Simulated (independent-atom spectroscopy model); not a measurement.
**X-ray fluorescence of SiC**

Material: SiC, density 3.21 g/cm³ (nominal value). Simulated primary fluorescence of a thick homogeneous sample (Sherman equation, xraylib cascade cross sections); no secondary enhancement or detector response. Only a fixed set of main lines is modelled (Kα, Kβ; from Sc Lℓ, Lη, Lα, Lβ1-4,6,15, Lγ1-3; from Gd Mα and Mβ, which are rough), and Siegbahn partners within 80 eV are merged at their weighted mean. Lines under 1 keV or 0.3 % are left out.

Conditions: 22.163 keV photons, incidence 45°, take-off 45° from the surface.

```csv
energy (keV),assignment,relative intensity,depth (μm)
1.740,"Si Kα1,2",100.0,5.6
1.836,"Si Kβ1,3",3.2,6.5
```

The depth is the 1/e sampling depth of each line in this geometry.

No peak is listed for C: its lines are not excited, lie outside the range or fall under the cut.
